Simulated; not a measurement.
Formation energies at 0 K from the unnamed program at the r²SCAN level (PAW), against the elements in the same set-up, with no fitted corrections:

| phase | ΔH_f (eV/atom) |
|---|---|
| LaIn3, Cu3Au type | -0.591 |
| La2In, P6_3/mmc (La on 2a, La on 2d, In on 2c) | -0.484 |
| La3In, Cu3Au type | -0.384 |
| LaIn, CsCl type | -0.640 |

Problem. Is LaIn, CsCl type stable against these phases and the elements?

Solution. The lowest competing mixture is 0.60 La2In + 0.40 LaIn3 (fractions of atoms) at -0.527 eV/atom, so it lies 113 meV/atom below it and is stable within this set. The full set behind this holds at least three quarters of the ordered compounds of these elements in the selection from the Crystallography Open Database that was checked; others could change the result.

Spin orders computed, not proven ground states: La2In, P6_3/mmc (La on 2a, La on 2d, In on 2c) ferromagnetic. This moment is probably an artefact of r²SCAN, which tends to overstate magnetism in metals: La has no occupied 4f shell to carry one. Standing as an ambient phase not checked: LaIn, CsCl type; LaIn3, Cu3Au type; La2In, P6_3/mmc (La on 2a, La on 2d, In on 2c); La3In, Cu3Au type. All cells were relaxed under the symmetry of their starts (and spin orders); stability against distortions was not tested throughout. Spin–orbit coupling is left out wherever it is not named.

Potentials: the earlier of the program's two PAW sets. The files were generated under PBE; for other functionals the program regenerates the frozen cores, and for LDA and PBEsol the local potential too.

Formation energies count from the lowest solids of the elements computed at the same level, not from gases.
